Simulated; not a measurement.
A failed SCF run of Co$_{3}$O$_{4}$

Co$_{3}$O$_{4}$ is taken as an experimental structure (space group Fd-3m), 14 atoms in the cell. The computed pressure is over 10 GPa in size, so the cell is far from the computed equilibrium volume. Source: COD entry 9005892; the sample's temperature and pressure aren't taken into account, and it need not be the stable phase.

Method: DFT, r2SCAN, PAW, plane waves, scalar-relativistic in a development build ahead of 0.2.0.

```yaml
crystal:
  lattice:
    - [0.0, 4.08185, 4.08185]
    - [4.08185, 0.0, 4.08185]
    - [4.08185, 4.08185, 0.0]
  atoms:
    - { symbol: Co, position: [0.75, 0.75, 0.75] }
    - { symbol: Co, position: [0.5, 0.5, 0.5] }
    - { symbol: Co, position: [0.125, 0.125, 0.125] }
    - { symbol: Co, position: [0.625, 0.125, 0.125] }
    - { symbol: Co, position: [0.125, 0.125, 0.625] }
    - { symbol: Co, position: [0.125, 0.625, 0.125] }
    - { symbol: O, position: [0.8878, 0.8878, 0.8878] }
    - { symbol: O, position: [0.9134, 0.3622, 0.3622] }
    - { symbol: O, position: [0.8878, 0.8878, 0.3366] }
    - { symbol: O, position: [0.3622, 0.9134, 0.3622] }
    - { symbol: O, position: [0.3366, 0.8878, 0.8878] }
    - { symbol: O, position: [0.3622, 0.3622, 0.3622] }
    - { symbol: O, position: [0.8878, 0.3366, 0.8878] }
    - { symbol: O, position: [0.3622, 0.3622, 0.9134] }
hamiltonian:
  xc: r2scan
  pseudopotentials: { kind: paw }
basis:
  ecutwfc: 500
kpoints:
  mp_grid: { grid: [3, 3, 3] }
scf:
  occupations: { method: fermi_dirac, width: 0.1 }
  lower_state_search: "off"
  algorithm: density_mixing
  max_iter: 50
  mixing: { algorithm: anderson, ndim: 1, beta: 0.5, preconditioner: none }
output:
  forces: true
  stress: true
```

The starting density is a sum of atomic densities corrected by a trained network, so it is already close to self-consistency.

A semilocal functional without U tends to delocalise d and f electrons, and can give a metal where the real compound is an insulator. Spin is off, though the compound may be magnetic.

Command:
```sh
dft run input.yaml --threads 2 --pin off --max-ram 5120MiB --backend cpu --events-out ev --progress --plain --runs-dir out
```

It took 100 s on 2 threads of AMD EPYC 7B13 (Zen 3), with other jobs on the host, peak memory 0.8 GiB.

```json
{"iteration": "1", "Harris–Foulkes energy + 35332 (eV)": "0.5241", "largest residual (eV)": "9.92e-01"}
{"iteration": "2", "Harris–Foulkes energy + 35332 (eV)": "-0.3532", "largest residual (eV)": "4.54e+00"}
{"iteration": "3", "Harris–Foulkes energy + 35332 (eV)": "-17.4893", "largest residual (eV)": "3.29e+02"}
{"iteration": "4", "Harris–Foulkes energy + 35332 (eV)": "-616.4095", "largest residual (eV)": "2.71e+03"}
{"iteration": "5", "Harris–Foulkes energy + 35332 (eV)": "-1899.8067", "largest residual (eV)": "7.25e+03"}
{"iteration": "6", "Harris–Foulkes energy + 35332 (eV)": "-3071.2076", "largest residual (eV)": "1.20e+04"}
{"iteration": "10", "Harris–Foulkes energy + 35332 (eV)": "-6102.7671", "largest residual (eV)": "1.91e+04"}
{"iteration": "14", "Harris–Foulkes energy + 35332 (eV)": "-7999.3941", "largest residual (eV)": "2.45e+04"}
{"iteration": "15", "Harris–Foulkes energy + 35332 (eV)": "-5671.4815", "largest residual (eV)": "2.47e+04"}
{"iteration": "19", "Harris–Foulkes energy + 35332 (eV)": "-5658.3976", "largest residual (eV)": "2.46e+04"}
{"iteration": "23", "Harris–Foulkes energy + 35332 (eV)": "-5649.9437", "largest residual (eV)": "2.45e+04"}
{"iteration": "28", "Harris–Foulkes energy + 35332 (eV)": "-8037.7555", "largest residual (eV)": "2.45e+04"}
{"iteration": "32", "Harris–Foulkes energy + 35332 (eV)": "-8033.2200", "largest residual (eV)": "2.45e+04"}
{"iteration": "37", "Harris–Foulkes energy + 35332 (eV)": "-5632.6034", "largest residual (eV)": "2.44e+04"}
{"iteration": "41", "Harris–Foulkes energy + 35332 (eV)": "-5633.8991", "largest residual (eV)": "2.44e+04"}
{"iteration": "46", "Harris–Foulkes energy + 35332 (eV)": "-8024.2347", "largest residual (eV)": "2.44e+04"}
{"iteration": "47", "Harris–Foulkes energy + 35332 (eV)": "-5635.9921", "largest residual (eV)": "2.45e+04"}
{"iteration": "48", "Harris–Foulkes energy + 35332 (eV)": "-8026.5728", "largest residual (eV)": "2.45e+04"}
{"iteration": "49", "Harris–Foulkes energy + 35332 (eV)": "-5635.0020", "largest residual (eV)": "2.44e+04"}
{"iteration": "50", "Harris–Foulkes energy + 35332 (eV)": "-8025.2341", "largest residual (eV)": "2.45e+04"}
```

The run ends with: did not converge after 50 iterations: dr2 = 2.45e4 (threshold 1.00e-7), under the density mixer `anderson`; [...]

**Question.** What is going wrong, and which changes make it converge?

**Answer.** The run falls into a cycle of 2 steps and the residual stays around 2e+04 eV: the energy estimate swings by 2400 eV, as each step overshoots and the next one undoes it. The step is too long for the response of this metal; Kerker's filter doesn't cure it, so long-wavelength sloshing isn't the whole cause. Changes that cure it: mixing history raised to 8 (11 iterations); a switch to direct minimisation allowed after 20 iterations, with a limit of 50 (30 iterations). No help: β lowered to 0.125 (cycles, last residual 6e+01 eV); Kerker preconditioner added (cycles, last residual 2e+03 eV).
